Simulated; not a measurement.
A starting guess for TiAlB:

```
CELL_PARAMETERS angstrom
      1.60250    -6.98340     0.00000
      1.60250     6.98340     0.00000
      0.00000     0.00000     3.09590
ATOMIC_POSITIONS crystal
  Al 0.69871 0.30129 0.25000
  Al 0.30129 0.69871 0.75000
  B  0.46636 0.53364 0.75000
  B  0.53364 0.46636 0.25000
  Ti 0.08953 0.91047 0.75000
  Ti 0.91047 0.08953 0.25000
```

Q: What pressure and largest force component does DFT-PBE with PAW potentials find here?

A: 7.4 GPa and 1.52 eV/Å.

Q: Cell and atoms are relaxed under the start's symmetry. What changes?

A: The volume grows by 6.3 % and the energy changes by -57 meV/atom; space group Cmcm. Structure at the end of this first relaxation, on a coarse k-mesh:
```
CELL_PARAMETERS angstrom
      1.64020    -7.35852     0.00000
      1.64020     7.35852     0.00000
      0.00000     0.00000     3.05146
ATOMIC_POSITIONS crystal
  Al 0.69456 0.30544 0.25000
  Al 0.30544 0.69456 0.75000
  B  0.47121 0.52879 0.75000
  B  0.52879 0.47121 0.25000
  Ti 0.08277 0.91723 0.75000
  Ti 0.91723 0.08277 0.25000
```

The start of the workflow was typed in or built on a structure type; neither database checked (COD, Materials Project) lists it. Its standing as an ambient phase is unchecked. The PBE relaxation kept the symmetry of its start; whether a distortion lowers the energy is not shown. The run is not spin-polarised.

Potentials: the earlier of the program's two PAW sets.
